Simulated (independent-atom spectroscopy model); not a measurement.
**Ti₅Si₃: electron backscattering and penetration**

Material: Ti₅Si₃, density 4.316 g/cm³ (from a cell in the Crystallography Open Database). Monte Carlo simulation with 6000 electron tracks, free-atom Dirac elastic cross sections and the Joy-Luo stopping power; no straggling, secondaries or channelling.

Beam tilt 60° from the normal.

```
beam (keV)  backscatter coefficient  mean exit energy / beam energy  depth holding 99 % of tracks (nm)  median deposition depth (nm)  radius holding 90 % of exits (nm)
        10                     0.44                            0.74                                570                           150                                390
        20                     0.45                            0.75                               1900                           500                               1300
        30                     0.43                            0.75                               3800                          1000                               2600
```

Run: 1.6 s of CPU time on 1 thread of Intel(R) Xeon(R) Processor @ 2.60GHz (shared host), peak memory 0.87 GiB.
